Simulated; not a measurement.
Volume from PBE minus that from PBEsol (% of the latter), each on its own relaxed cell (plane waves, PAW; no spin–orbit coupling, no Hubbard U), over 19 phases of the class «transition-metal oxides»: what sign and size do you expect?

Mean 3.9 %, median 3.6 %, mean absolute 3.9 %; eight in ten lie between 3.1 and 5.2 %, and 100 % are above zero.

Some cases that may be named, with their rank among the 19 from the lowest: SrZrO3, R3c (Sr on 6a, Zr on 6a, O on 18b) 3.3 % (rank 4); VO2, rutile 3.4 % (rank 6); ZrO, P-62m (Zr on 1a, Zr on 2d, O on 3f) 3.5 % (rank 7); SrTiO3, cubic perovskite 3.5 % (rank 8); BaTiHO2, P4/mmm (Ba on 1d, Ti on 1a, O on 2f, H on 1b) 4.5 % (rank 16); NiO, nearly rock salt 5.4 % (rank 18).

The phases are those computed here (of each formula those with measured values and the lowest at some level), not a balanced benchmark, and neither functional is the truth. Pairs that end in unlike spin orders or unlike minima (c/a over 6 % apart, 30 % for weakly bound crystals), magnets with 4f shells, solids of gases and phases set aside for tests are left out.

4 of the phases carry moments, in the orders computed and without U.

Spin orders computed, not proven ground states: VO2, rutile with PBE ferromagnetic; VO2, rutile with PBEsol ferromagnetic; BaTiHO2, P4/mmm (Ba on 1d, Ti on 1a, O on 2f, H on 1b) with PBE ferromagnetic; BaTiHO2, P4/mmm (Ba on 1d, Ti on 1a, O on 2f, H on 1b) with PBEsol ferromagnetic; NiO, nearly rock salt with PBE antiferromagnetic; NiO, nearly rock salt with PBEsol antiferromagnetic. Typed or built starts, not in the databases checked: SrZrO3, R3c (Sr on 6a, Zr on 6a, O on 18b); ZrO, P-62m (Zr on 1a, Zr on 2d, O on 3f); BaTiHO2, P4/mmm (Ba on 1d, Ti on 1a, O on 2f, H on 1b). Not the usual ambient phase: VO2, rutile. Unstable at this level: SrTiO3, cubic perovskite with PBEsol. All cells were relaxed under the symmetry of their starts (and spin orders); stability against distortions was not tested throughout. Cells of antiferromagnets are given as chemical subcells. Named crystals with no word on spin ran without spin polarisation. No Hubbard U is applied. Scalar-relativistic: spin–orbit coupling is off unless named, which matters more the heavier the elements.

Potentials: the earlier of the program's two PAW sets. The files were generated under PBE; for other functionals the program regenerates the frozen cores, and for LDA and PBEsol the local potential too.

The program is a plane-wave DFT code.
